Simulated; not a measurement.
The relaxed structure here is a generated cell of TiSi2: the first start was made by a random draw of sites in a space group, and the end was not matched to a known phase here, so it may be hypothetical. Known forms of TiSi2 include space group No. 63, 70.

A relaxed structure of TiSi2. Space group P4/mmm (No. 123). Method: PBEsol (plane waves to 420 eV, PAW, scalar-relativistic).

```xyz
3
Lattice="2.7332 0.0000 0.0000 0.0000 2.7332 0.0000 0.0000 0.0000 5.9558" Properties=species:S:1:pos:R:3 pbc="T T T"
Si     1.3666     1.3666     4.7822
Si     1.3666     1.3666     1.1736
Ti     0.0000     0.0000     2.9779
```

```json
{
 "volume_per_atom": "14.83 Å³",
 "band_gap": "zero (metallic)",
 "Density of states at the Fermi level": "about 0.22 states/eV/atom (0.05 eV Fermi–Dirac broadening, 17×17×8 k-mesh)",
 "shortest_distances": "Si–Si 2.35 Å; Si–Ti 2.64 Å; Ti–Ti 2.73 Å",
 "k-mesh": "17×17×8"
}
```

No spin polarisation in the result.

The run could not lose the symmetry of its start, so the end can be a saddle point.
